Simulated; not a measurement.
Consider the following.

Mg2BeN2:
```yaml
crystal:
  lattice:
    - [-1.55585, 1.55585, 5.49073]
    - [1.55585, -1.55585, 5.49073]
    - [1.55585, 1.55585, -5.49073]
  atoms:
    - { symbol: Mg, position: [0.66411, 0.66411, 0.00000] }
    - { symbol: Mg, position: [0.33589, 0.33589, 0.00000] }
    - { symbol: Be, position: [0.00000, 0.00000, 0.00000] }
    - { symbol: N, position: [0.86053, 0.86053, 0.00000] }
    - { symbol: N, position: [0.13947, 0.13947, 0.00000] }
```

This is the PBEsol-relaxed structure.

Q: All from the unnamed program at the PBEsol level (PAW), unless another level is named. Give the Poisson's ratio.

A: 0.28.

Q: Predict the highest zone-centre frequency (without LO–TO term).

A: 1257 cm⁻¹.

Space group I4/mmm. The start of the workflow was typed in or built on a structure type; neither database checked (COD, Materials Project) lists it. Whether it is the stable phase at ambient conditions was not checked. The PBEsol relaxation kept the symmetry of its start; its stability against distortions is not shown here.

Potentials: the earlier of the program's two PAW sets. The files were generated under PBE; for other functionals the program regenerates the frozen cores, and for LDA and PBEsol the local potential too.
